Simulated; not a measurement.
K3Ca: what symmetry allows forces and stress to be

```yaml
crystal:
  lattice:
    - [0.00000, 4.73734, 4.73734]
    - [5.19041, 0.00000, 4.73734]
    - [5.19041, 4.73734, 0.00000]
  atoms:
    - { symbol: K, position: [0.73893, 0.76107, 0.76107] }
    - { symbol: K, position: [0.23893, 0.26107, 0.26107] }
    - { symbol: K, position: [0.49698, 0.50302, 0.50302] }
    - { symbol: Ca, position: [0.02517, 0.97483, 0.97483] }
```

All numbers below come from DFT PBE, scalar-relativistic, plane waves, PAW.

Plane waves to 420 eV, a k mesh through Γ of 8×8×8 on the computed 4-atom cell and Gaussian smearing (0.10 eV); no spin polarisation.

This distorted cell has space group I4mm, with 8 operations.

Task: Without a calculation: in which directions can each atom feel a force?

Result: A force must be left unchanged by every operation that keeps its atom in place, so it lies in the space that those operations leave fixed. Atoms that the group maps onto each other feel forces of one size.
```json
{"atom": "K1", "site symmetry": "2mm.", "operations at the site": "4", "equivalent to atom": "1", "allowed force (Cartesian)": "along (1.00, 0.00, 0.00)"}
{"atom": "K2", "site symmetry": "2mm.", "operations at the site": "4", "equivalent to atom": "1", "allowed force (Cartesian)": "along (1.00, 0.00, 0.00)"}
{"atom": "K3", "site symmetry": "4mm", "operations at the site": "8", "equivalent to atom": "3", "allowed force (Cartesian)": "along (1.00, 0.00, 0.00)"}
{"atom": "Ca4", "site symmetry": "4mm", "operations at the site": "8", "equivalent to atom": "4", "allowed force (Cartesian)": "along (1.00, 0.00, 0.00)"}
```

That leaves 3 independent force components of 12, tied by 1 condition that the forces sum to zero, so 2 remain. A relaxation in this cell that keeps the symmetry moves the atoms in these directions alone.

Task: And the stress tensor?

Result: It must be invariant under the point group, which leaves 2 independent components: yz, xz, xy vanish; yy = zz.

Task: Do the computed values obey this?

Result: Yes. Forces (eV/Å):
```
K1  -0.201  0.000  0.000
K2  -0.201  0.000  0.000
K3   0.062  0.000  0.000
Ca4  0.339  0.000  0.000
```

Stress (GPa, compression positive, xx yy zz yz xz xy): 0.56 0.70 0.70 0.00 0.00 0.00. The program imposes the same operations on density, forces and stress, so this confirms the analysis and is no independent test of the calculation.

Time and hardware: the PBE single point behind this (4 atoms in its input) needed 45 s (wall time) on one thread (processor not recorded). Launch command: `dft run input.yaml --threads 1 --pin off --max-ram 1331MiB --backend cpu --events-out ev --progress --plain --runs-dir out`. The program was a development build.
